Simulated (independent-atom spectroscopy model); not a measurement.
Computed as the mass-weighted sum of elemental attenuation coefficients from the Elam tables. Densities come from database cells, mostly DFT-relaxed, and some compounds are hypothetical. Photon energy 300 keV.

Problem. Order these materials by μ/ρ (cm²/g), smallest first.
A. GdCd₃ (8.65 g/cm³)
B. Cu₁₀Sn₃ (8.842 g/cm³)
C. LuPO₄ (6.484 g/cm³)
D. Ti₃Ga (5.356 g/cm³)
E. CoTe₂Pd₂ (9.554 g/cm³)

Solution. D (0.1069), B (0.1306), E (0.1544), A (0.1838), C (0.2306).
